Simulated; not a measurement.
Consider the following.

IrW (L1₀ or tetragonal B2, P4/mmm), a = b = 2.7478 Å, c = 3.8979 Å, α = β = γ = 90.00°.

This is the PBEsol-relaxed structure.

Task: All from PBEsol in a plane-wave PAW code, unless another level is named. Give the formation energy from the elements (no fitted shifts).

Result: -0.30 eV/atom.

Task: Predict the density of states at the Fermi level.

Result: 0.43 states/eV per atom (mean over ±0.08 eV).

Task: And the gap with spin–orbit coupling?

Result: none (metallic).

The start of the workflow was typed in or built on a structure type; neither database checked (COD, Materials Project) lists it. COD files the formula under space group No. 51, so this cell is another polymorph or a model. Whether it is the stable phase at ambient conditions was not checked. Symmetry was held in the PBEsol relaxation; of distortions, only those at the zone centre were tested. No spin polarisation was allowed. Axis ratios of metals converge slowly with the k-mesh, so a and c are less sure than the volume. The references are the lowest solids computed at this level, not always the standard phases. Spin–orbit coupling is left out wherever it is not named.

Potentials: the earlier of the program's two PAW sets. The files were generated under PBE; for other functionals the program regenerates the frozen cores, and for LDA and PBEsol the local potential too.
